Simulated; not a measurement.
## MgS in Fm-3m

```cif
data_Mg4S4
_chemical_formula_sum 'Mg4 S4'
_space_group_name_H-M_alt 'Fm-3m'
_space_group_IT_number 225
_space_group_name_Hall '-F 4 2 3'
_cell_length_a 5.22978
_cell_length_b 5.22978
_cell_length_c 5.22978
_cell_angle_alpha 90.000
_cell_angle_beta 90.000
_cell_angle_gamma 90.000
loop_
_atom_site_label
_atom_site_type_symbol
_atom_site_symmetry_multiplicity
_atom_site_Wyckoff_symbol
_atom_site_fract_x
_atom_site_fract_y
_atom_site_fract_z
_atom_site_occupancy
Mg1 Mg 4 a 0.00000 0.00000 0.00000 1
S1 S 4 b 0.50000 0.50000 0.50000 1
```

**Question.** What layers does a cut along (001) meet, and what is the surface unit cell?

**Answer.** Surface mesh 3.698 Å × 3.698 Å, angle 90.0°, area 13.68 Å². The stacking repeats (up to a lateral shift) every 2.615 Å. Layers (atoms within 0.1 Å grouped), per mesh:

```csv
layer,height (Å),atoms,formal charge,gap to next (Å)
1,0.00,Mg S,0,2.61
```

With formal charges Mg +2, S -2: every layer is neutral, Tasker type I (non-polar).

Cell and atoms are relaxed ones (PBE, not spin-polarised, no dispersion term). This is a model phase: the elements were set into a structure type, and it need not exist. Worked out with spglib and pymatgen to 0.01 Å.
